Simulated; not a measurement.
How far is PAW off for ScZn?

```
Sc Zn
1.0
     3.35000    0.00000    0.00000
     0.00000    3.35000    0.00000
     0.00000    0.00000    3.35000
Sc Zn
1 1
Direct
  0.00000 0.00000 0.00000
  0.50000 0.50000 0.50000
```

Atom numbers follow the list: Sc1, Zn2.

The cell is COD entry 1527719, as deposited and not checked against the literature; nothing was relaxed.

Spin polarisation is left out, and whether a magnetic state lies lower isn't shown here.

All numbers are computed: DFT, PBEsol, PAW with the program's default frozen-core files, scalar-relativistic; DFT, PBEsol, all-electron LAPW, scalar-relativistic.

For PAW: a Γ-centred 10×10×10 k mesh, Fermi–Dirac smearing of 0.03 eV, cutoff 420 eV, no spin polarisation; the PAW files were made with PBE, and the program remakes their frozen cores for this functional. LAPW targets a basis error of 0.5 meV/atom. The runs share mesh, smearing and spin set-up. Plane-wave (PAW) pressures include the program's estimate of the Pulay term.

Stress and pressure are positive in compression.

Levels count from the Fermi level.

PAW results:

```tsv
quantity	PAW
pressure (GPa)	-3.31
highest filled level at M (eV)	-0.608
lowest empty level at M (eV)	0.225
highest filled level at R (eV)	-1.675
lowest empty level at R (eV)	0.740
```

Question: What does full-potential LAPW give for the same quantities?

Answer: 
```json
{"quantity": "pressure (GPa)", "LAPW": "-3.31"}
{"quantity": "highest filled level at M (eV)", "LAPW": "-0.607"}
{"quantity": "lowest empty level at M (eV)", "LAPW": "0.225"}
{"quantity": "highest filled level at R (eV)", "LAPW": "-1.675"}
{"quantity": "lowest empty level at R (eV)", "LAPW": "0.737"}
```

Of two timed runs behind this (inputs of 2 atoms), the shorter took 2.7 s of wall time and the longer 6.9 s, on one thread of Intel Xeon 6975P-C (Granite Rapids). Launch command: `dft run input.yaml --threads 1 --pin off --max-ram 2048MiB --backend cpu --events-out ev --progress --plain --runs-dir out`. The hosts were shared with other jobs. The program was a development build.
